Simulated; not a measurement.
Formation energies at 0 K from r²SCAN (plane waves, PAW), against the elements in the same set-up, with no fitted corrections:

| phase | ΔH_f (eV/atom) |
|---|---|
| La5Si4, P4_12_12 (Pearson symbol tP36) | -0.762 |
| La5Si3, P6_3/mcm (La on 4d, La on 6g, Si on 6g) | -0.638 |
| LaSi2, I4_1/amd (La on 4b, Si on 8e) | -0.706 |

Task: Is LaSi2, I4_1/amd (La on 4b, Si on 8e) stable against these phases and the elements?

Result: The lowest competing mixture is 0.60 La5Si4 + 0.40 Si (fractions of atoms) at -0.457 eV/atom, so it lies 249 meV/atom below it and is stable within this set. The full set behind this holds at least three quarters of the ordered compounds of these elements in the selection from the Crystallography Open Database that was checked; others could change the result.

Standing as an ambient phase not checked: LaSi2, I4_1/amd (La on 4b, Si on 8e); La5Si4, P4_12_12 (Pearson symbol tP36); La5Si3, P6_3/mcm (La on 4d, La on 6g, Si on 6g). All cells were relaxed under the symmetry of their starts (and spin orders); stability against distortions was not tested throughout. Spin–orbit coupling is left out wherever it is not named.

Potentials: the later of the program's two PAW sets.

Formation energies count from the lowest solids of the elements computed at the same level, not from gases.
